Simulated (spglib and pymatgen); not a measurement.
**C in R-3m**

Space group R-3m, hexagonal axes (No. 166); a = 2.4563 Å, b = 2.4563 Å, c = 33.1909 Å, α = 90.00°, β = 90.00°, γ = 120.00°

```csv
atom,site,symmetry,x,y,z
C,6c,3m,0.0000,0.0000,0.0515
C,6c,3m,0.0000,0.0000,0.2819
```

Task: List all atoms of the conventional cell.

Result: 12 atoms, in fractional coordinates:

```csv
atom,x,y,z
C,0.0000,0.0000,0.0515
C,0.0000,0.0000,0.9485
C,0.3333,0.6667,0.6152
C,0.3333,0.6667,0.7182
C,0.6667,0.3333,0.2818
C,0.6667,0.3333,0.3848
C,0.0000,0.0000,0.2819
C,0.0000,0.0000,0.7181
C,0.3333,0.6667,0.3848
C,0.3333,0.6667,0.9486
C,0.6667,0.3333,0.0514
C,0.6667,0.3333,0.6152
```

The structure is the DFT-relaxed one (GGA, GGA+U or r2SCAN) of Materials Project entry mp-569304. Worked out with spglib and pymatgen to 0.01 Å.
